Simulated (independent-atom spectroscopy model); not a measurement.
Calculated core-loss signals from Born partial cross sections, each subshell integrated from its own tabulated edge; fine structure, white lines and giant resonances are missing. Listed are K, p, d and f edges from 35 to 3200 eV; where a pair is split by more than 0.35 of the window only the lower edge is given, and overlap of windows is ignored. Conditions: 300 keV beam, collection semi-angle 20 mrad, window 100 eV.

Problem. Every element of the compound shows at least one peak. Which elements are present, and in what ratio?

| edge (eV) | relative intensity |
| --- | --- |
| 42 | 100.0 |
| 141 | 6.6 |
| 685 | 1.7 |
| 1324 | 0.28 |

In this model the signal per atom, relative to the largest, is 1.00 for the peak at 42, 0.00564 for the peak at 685.

Solution. AsF₃. Assignments: 42 As M4,5, 141 As M2,3, 685 F K, 1324 As L3. Intensity over signal per atom gives As 100.0/1.00 ≈ 100, F 1.7/0.00564 ≈ 300, in the ratio 1 : 3.
